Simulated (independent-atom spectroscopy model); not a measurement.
# KAs₄H₃O₁₂: X-ray fluorescence

Material: KAs₄H₃O₁₂, density 3.435 g/cm³ (from a DFT-relaxed cell). Calculated with the Sherman equation for a thick sample under monochromatic light: primary fluorescence only, ideal detector. Only a fixed set of main lines is modelled (Kα, Kβ; from Sc Lℓ, Lη, Lα, Lβ1-4,6,15, Lγ1-3; from Gd Mα and Mβ, which are rough), and Siegbahn partners within 80 eV are merged at their weighted mean. Lines under 1 keV or 0.3 % are left out.

Conditions: 22.163 keV photons, incidence 45°, take-off 45° from the surface.

```
energy (keV)  assignment  relative intensity  depth (μm)
      10.532    As Kα1,2               100.0          44
      11.724    As Kβ1,3                17.1          51
      11.864      As Kβ2                0.64          52
```

The depth is the 1/e sampling depth of each line in this geometry.

No peak is listed for K, H, O: its lines are not excited, lie outside the range or fall under the cut.
